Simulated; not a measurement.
ZnO (wurtzite, space group No. 186) under volume change, plane-wave PAW r²SCAN, shape and atoms relaxed at each volume.

| V (Å³/atom) | E − E(relaxed) (meV/atom) | P (GPa) | gap on the k-mesh (eV) |
|---|---|---|---|
| 10.746 | 53.1 | 17.43 | 1.38 |
| 11.100 | 22.3 | 10.65 | 1.33 |
| 11.454 | 5.3 | 4.90 | 1.28 |
| 11.808 | 0.0 | 0.01 | 1.24 |
| 12.163 | 4.7 | -4.15 | 1.19 |
| 12.517 | 17.9 | -7.68 | 1.15 |
| 12.871 | 38.3 | -10.69 | 1.10 |

Task: What does a third-order Birch–Murnaghan fit give for V₀, B₀ and B′?

Result: V₀ = 11.81 Å³/atom, B₀ = 150 GPa, B′ = 4.4.

Task: How does the gap respond to pressure near equilibrium?

Result: dE_g/d ln V ≈ -1.5 eV, so dE_g/dP = −(dE_g/d ln V)/B₀ ≈ 10 meV/GPa (for the gap sampled on this mesh).

Space group P6_3mc (wurtzite). The cell was relaxed with r²SCAN under the symmetry of its start.

Potentials: the later of the program's two PAW sets.
